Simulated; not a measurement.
**Ta$_{5}$As$_{4}$: how the k-point mesh moves the results**

Method: DFT PBE, scalar-relativistic, plane waves, PAW.

```
Ta As
1.0
    -4.89875    4.89875    1.71480
     4.89875   -4.89875    1.71480
     4.89875    4.89875   -1.71480
Ta As
5 4
Direct
  0.00000 0.00000 0.00000
  0.63180 0.30500 0.93680
  0.69500 0.63180 0.32680
  0.36820 0.69500 0.06320
  0.30500 0.36820 0.67320
  0.71600 0.05180 0.76780
  0.94820 0.71600 0.66420
  0.28400 0.94820 0.23220
  0.05180 0.28400 0.33580
```

The plane-wave cutoff is 420 eV, the occupation rule is Gaussian smearing, 0.1 eV and the spin treatment is unpolarised.

The atoms stay fixed while the k-point mesh is varied. ΔE is the energy extrapolated to zero smearing, less that of the reference run (14×14×14). The cell isn't necessarily relaxed at this level. The meshes are Γ-centred. Spin–orbit coupling is left out. Pressure is positive in compression.

Times are rough; the reference took 4.7 min on 2 threads of Intel(R) Xeon(R) Processor @ 2.50GHz (Skylake/Cascade Lake), on a shared host, peak memory 2.7 GiB.

Task: Tried: 1×1×1, 2×2×2, 4×4×4, 6×6×6, 8×8×8, 10×10×10, 12×12×12, 14×14×14. From which k-point mesh on does the energy per atom stay within 100, 10 and 1 meV of the reference?

Result: 4×4×4 for 100 meV, 6×6×6 for 10 meV, 8×8×8 for 1 meV. The reference itself isn't shown to be converged. At 6×6×6, where the energy is within 10 meV, force components still miss by up to 0.037 eV/Å, where the largest force is 0.256 eV/Å.

| mesh | ΔE (meV/atom) | P (GPa) | largest change of a force component (eV/Å) | irreducible points | wall time (s) |
| --- | --- | --- | --- | --- | --- |
| 1×1×1 | 789 | 3.05 | 1.938 | 1 | 4 |
| 2×2×2 | 116 | 5.15 | 0.241 | 4 | 4.4 |
| 4×4×4 | 13.6 | 4.44 | 0.161 | 14 | 13 |
| 6×6×6 | 4.12 | 4.28 | 0.037 | 36 | 30 |
| 8×8×8 | 0.56 | 4.28 | 0.014 | 78 | 66 |
| 10×10×10 | 0.72 | 4.28 | 0.014 | 144 | 120 |
| 12×12×12 | 0.02 | 4.27 | 0.009 | 242 | 210 |
| 14×14×14 | 0.00 | 4.27 | 0.000 | 376 | 280 |